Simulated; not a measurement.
Molecular dynamics on a 1×1×2 supercell (14 atoms) of K₂PtCl₄ (P4/mmm), relaxed with r2SCAN. Forces come from PBEsol: constant energy and volume (NVE), velocities drawn at 100 K, steps of 2 fs. Spin polarisation is off, nuclei are classical, and the run is far too short for thermal averages.

```yaml
crystal:
  lattice:
    - [7.027675819, 0.0, 0.0]
    - [0.0, 7.027675819, 0.0]
    - [0.0, 0.0, 8.2686668945]
  atoms:
    - { symbol: K, position: [0.0, 0.5, 0.25] }
    - { symbol: K, position: [0.5, 0.0, 0.25] }
    - { symbol: Pt, position: [0.0, 0.0, 0.0] }
    - { symbol: Cl, position: [0.2329209541, 0.2329209541, 0.0] }
    - { symbol: Cl, position: [0.7670790459, 0.2329209541, 0.0] }
    - { symbol: Cl, position: [0.7670790459, 0.7670790459, 0.0] }
    - { symbol: Cl, position: [0.2329209541, 0.7670790459, 0.0] }
    - { symbol: K, position: [0.0, 0.5, 0.75] }
    - { symbol: K, position: [0.5, 0.0, 0.75] }
    - { symbol: Pt, position: [0.0, 0.0, 0.5] }
    - { symbol: Cl, position: [0.2329209541, 0.2329209541, 0.5] }
    - { symbol: Cl, position: [0.7670790459, 0.2329209541, 0.5] }
    - { symbol: Cl, position: [0.7670790459, 0.7670790459, 0.5] }
    - { symbol: Cl, position: [0.2329209541, 0.7670790459, 0.5] }
kpoints:
  mp_grid: { grid: [2, 2, 2] }
hamiltonian:
  xc: pbesol
scf:
  occupations: { method: fermi_dirac, width: 0.02 }
md:
  ensemble: nve
  temperature: 100
  timestep: 2.0
  n_steps: 40
  initial_velocities: maxwell_boltzmann
  seed: 355
```

Command: `dft run input.yaml --threads 4 --pin off --max-ram 4608MiB --backend cpu --events-out ev --progress --plain --runs-dir out`.

Problem. What wall time did it need on 4 threads of Arm Neoverse N1 (shared host), load about 0.9 per core, and what peak of host memory did it reach?

Solution. About 2.6 min, with a peak of 1.1 GiB.

Problem. How do temperature and energy develop?

Solution. The temperature starts at 100 K, is lowest at step 39 (31 K, 78 fs) and ends at 32 K. The atoms start on their lattice sites with kinetic energy alone, so much of it first passes into potential energy. The conserved energy stays within 0.01 meV an atom. By the last step the atoms have moved 0.11 Å in the root mean square, the drift of the whole cell taken out, 0.19 Å at most.
```
step  t (fs)  T (K)  free energy F from step 0 (meV/atom)  kinetic energy (meV/atom)  largest force (eV/Å)
   0       0    100                                   0.0                       12.0                  0.26
   1       2     99                                   0.1                       11.9                  0.35
   2       4     97                                   0.4                       11.6                  0.43
   3       6     94                                   0.7                       11.3                  0.50
   4       8     91                                   1.1                       11.0                  0.56
   5      10     88                                   1.5                       10.5                  0.62
   6      12     84                                   2.0                       10.0                  0.67
   7      14     79                                   2.5                        9.5                  0.76
   8      16     75                                   3.0                        9.0                  0.84
   9      18     71                                   3.5                        8.5                  0.91
  10      20     67                                   4.0                        8.0                  0.97
  11      22     63                                   4.5                        7.5                  1.02
  12      24     60                                   4.9                        7.2                  1.06
  13      26     57                                   5.2                        6.8                  1.09
  14      28     55                                   5.4                        6.6                  1.10
  15      30     54                                   5.6                        6.4                  1.10
  16      32     53                                   5.7                        6.4                  1.09
  17      34     53                                   5.7                        6.4                  1.06
  18      36     54                                   5.6                        6.5                  1.01
  19      38     55                                   5.4                        6.6                  0.96
  20      40     57                                   5.2                        6.8                  0.88
  21      42     58                                   5.0                        7.0                  0.80
  22      44     60                                   4.8                        7.2                  0.70
  23      46     62                                   4.6                        7.4                  0.59
  24      48     63                                   4.4                        7.6                  0.47
  25      50     64                                   4.3                        7.7                  0.36
  26      52     64                                   4.3                        7.7                  0.35
  27      54     63                                   4.4                        7.6                  0.38
  28      56     62                                   4.6                        7.4                  0.44
  29      58     59                                   4.9                        7.1                  0.52
  30      60     56                                   5.2                        6.8                  0.61
  31      62     53                                   5.7                        6.3                  0.70
  32      64     49                                   6.1                        5.9                  0.80
  33      66     45                                   6.6                        5.4                  0.93
  34      68     41                                   7.1                        4.9                  1.05
  35      70     37                                   7.5                        4.5                  1.15
  36      72     34                                   7.9                        4.1                  1.23
  37      74     32                                   8.1                        3.9                  1.29
  38      76     31                                   8.3                        3.8                  1.33
  39      78     31                                   8.3                        3.7                  1.34
  40      80     32                                   8.2                        3.8                  1.33
```

Positions (Å) and forces (eV/Å) at step 40:
```
K    0.060   3.482   2.083    -0.030   0.006  -0.069
K    3.523  -0.031   2.075    -0.019   0.048  -0.050
Pt   0.018   0.002  -0.008    -0.943  -0.155  -0.161
Cl   1.668   1.559  -0.025     0.136   0.174   0.013
Cl   5.426   1.678  -0.029     0.212  -0.251   0.142
Cl   5.363   5.394   0.020     0.327   0.294   0.037
Cl   1.543   5.358  -0.119     0.314  -0.158   0.164
K   -0.086   3.484   6.167     0.014   0.051   0.021
K    3.609  -0.163   6.249    -0.054   0.131  -0.084
Pt  -0.005   0.052   4.164    -0.794  -1.048  -0.210
Cl   1.526   1.662   4.212     0.643   0.639   0.045
Cl   5.301   1.579   4.168     0.155   0.046  -0.017
Cl   5.440   5.364   4.002     0.203   0.206   0.177
Cl   1.683   5.504   4.147    -0.163   0.015  -0.008
```
